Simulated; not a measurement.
A plane-wave DFT run (scalar-relativistic PAW potentials unless the input names others): input and command.

```yaml
crystal:
  lattice:
    - [4.61, 0.0, 0.0]
    - [-2.305, 3.9923771114, 0.0]
    - [0.0, 0.0, 2.72]
  atoms:
    - { symbol: Nb, position: [0.0, 0.0, 0.0] }
    - { symbol: Au, position: [0.3333333333, 0.6666666667, 0.5] }
    - { symbol: Au, position: [0.6666666667, 0.3333333333, 0.5] }
basis:
  ecutwfc: 420
kpoints:
  mp_grid: { grid: [0, 12, 16] }
hamiltonian:
  xc: pbe
scf:
  occupations: { method: gaussian, width: 0.1 }
  max_iter: 60
output:
  forces: true
  eigenvalues: true
  stress: true
```

```bash
dft run input.yaml --threads 1 --pin off --max-ram 2560MiB --backend cpu --events-out ev --progress --plain --runs-dir out
```

What is wrong with this input?

The program refuses it, because of a mesh with a zero (kpoints.mp_grid.grid: [12, 12, 16] → [0, 12, 16]). With the sound run's settings it is accepted.

Abridged log:
```
Error: invalid value for `kpoints.mp_grid.grid`: each dimension must be in 1..=255
```